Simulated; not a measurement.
Values for one crystal, relaxed and computed with PBEsol in a plane-wave PAW code; other levels are named.

* **Volume per atom**: 16.34 Å³
* **Electronic character**: metallic (no gap)
* **Elastic constants (relaxed ions, GPa)**: C11 = 130, C12 = 220, C44 = 81.9
* **Gap with spin–orbit coupling**: none (metallic)
* **Mechanical stability**: unstable (C has a negative eigenvalue)
* **Formation energy from the elements (no fitted shifts)**: -278 meV/atom
* **Density of states at the Fermi level**: 1.1 states/eV per atom (mean over ±0.08 eV)

**Question.** Which compound is it?
A. Nb3Si, Cu3Au type
B. CdSe, rock salt
C. SrGe2Au2, I4/mmm (Sr on 2a, Ge on 4e, Au on 4d)
D. HfB2, P6/mmm (Hf on 1a, B on 2d)

**Answer.** A, Nb3Si, Cu3Au type

Space group Pm-3m (Cu3Au type). The workflow started from an entry of the Crystallography Open Database (COD), which files this formula under 2 space groups. Its standing as an ambient phase is unchecked. The cell was relaxed with PBEsol under the symmetry of its start. No spin polarisation was allowed. As this level gives no gap, shear constants depend on the k-mesh and smearing (Fermi–Dirac, 0.1 eV here). The references are the lowest solids computed at this level, not always the standard phases. Scalar-relativistic: spin–orbit coupling is off unless named, which matters more the heavier the elements.

Potentials: the later of the program's two PAW sets.
